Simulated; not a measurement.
With plane-wave PAW PBEsol, LaB in the rock salt structure (Fm-3m) relaxes to a = 5.575 Å. La has 6 nearest neighbours from 2.79 Å (octahedral); B has 6 nearest neighbours from 2.79 Å (octahedral). Against the elements it lies at 0.62 eV/atom, with no fitted shifts.

Electronic character: metallic (no gap). Gap from PBEsol with spin–orbit coupling: none (metallic).

The relaxed-ion elastic constants in GPa are C11 = 14.2, C12 = 83.3, C44 = 4.8. The highest mode at Γ lies at 131 cm⁻¹.

The start of the workflow was typed in or built on a structure type; neither database checked (COD, Materials Project) lists it. Its standing as an ambient phase is unchecked. Symmetry was held in the PBEsol relaxation. At this level the phase is mechanically unstable. Its formation energy is positive at this level, so the cell may be metastable or incomplete. As this level gives no gap, shear constants depend on the k-mesh and smearing (Fermi–Dirac, 0.1 eV here). As this level gives no gap, phonon frequencies hold no LO–TO term and depend on the k-mesh and smearing (Fermi–Dirac, 0.1 eV here). On the denser mesh and wider smearing of the elastic run this cell carries a stress of 0.5 GPa. The references are the lowest solids computed at this level, not always the standard phases. Scalar-relativistic: spin–orbit coupling is off unless named, which matters more the heavier the elements.

Potentials: the earlier of the program's two PAW sets. The files were generated under PBE; for other functionals the program regenerates the frozen cores, and for LDA and PBEsol the local potential too.
